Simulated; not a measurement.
Data:

RuW:
```yaml
crystal:
  lattice:
    - [2.77076, 0.00000, 0.00000]
    - [0.00000, 2.77076, 0.00000]
    - [0.00000, 0.00000, 3.78989]
  atoms:
    - { symbol: Ru, position: [0.50000, 0.50000, 0.50000] }
    - { symbol: W, position: [0.00000, 0.00000, 0.00000] }
```

This is the PBEsol-relaxed structure. Cartesian axes are those of the cell as given.

Task: All from plane-wave PAW PBEsol, unless another level is named. Give the Poisson's ratio.

Result: 0.32.

Task: Give the elastic constants (relaxed ions, GPa).

Result: C11 = 565, C12 = 146, C13 = 268, C33 = 464, C44 = 170, C66 = 83.3.

Space group P4/mmm (L1₀ or tetragonal B2). The cell is a constructed one: a structure type filled with these elements; neither database checked (COD, Materials Project) lists it. Its standing as an ambient phase is unchecked. The cell was relaxed with PBEsol under the symmetry of its start; whether a distortion lowers the energy is not shown. No spin polarisation was allowed. As this level gives no gap, shear constants depend on the k-mesh and smearing (Fermi–Dirac, 0.1 eV here). On the denser mesh and wider smearing of the elastic run this cell carries a stress of 0.8 GPa. Spin–orbit coupling is left out wherever it is not named.

Potentials: the earlier of the program's two PAW sets. The files were generated under PBE; for other functionals the program regenerates the frozen cores, and for LDA and PBEsol the local potential too.
